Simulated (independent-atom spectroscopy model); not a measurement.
Model calculation of the angle-resolved photoelectron peak ratio of a uniform film on a substrate, with effective attenuation lengths from TPP-2M inelastic mean free paths (nominal band gaps) corrected for elastic scattering by the single-scattering albedo, Dirac-Hartree-Slater cross sections, magic-angle geometry in the dipole approximation. Angles are from the surface normal. Film MoS₂ (4.76 g/cm³) on GaAs (5.32 g/cm³), photon energy 5414.7 eV, peaks Mo 2p3/2 (film) and As 2p3/2 (substrate).

Attenuation lengths: 4.20 nm for the film peak in the film, 5.70 nm for the substrate peak in the film and 6.23 nm in the substrate.

Problem. The model is R = R∞·[1 − exp(−d/(L_f cos θ))]/exp(−d/(L_s cos θ)), with L_f and L_s the lengths of the film and substrate peaks in the film, and R∞ = 1.603 the ratio of the two bulk signals. How thick is the film?

| emission angle (°) | film/substrate ratio |
| --- | --- |
| 0 | 0.328 |
| 10 | 0.333 |
| 20 | 0.350 |
| 30 | 0.382 |
| 40 | 0.435 |
| 45 | 0.474 |
| 50 | 0.525 |
| 55 | 0.594 |

Solution. d = 0.82 nm. At normal emission 1 − exp(−d/L_f) = 0.177 and exp(−d/L_s) = 0.866, which gives R ≈ 0.328.
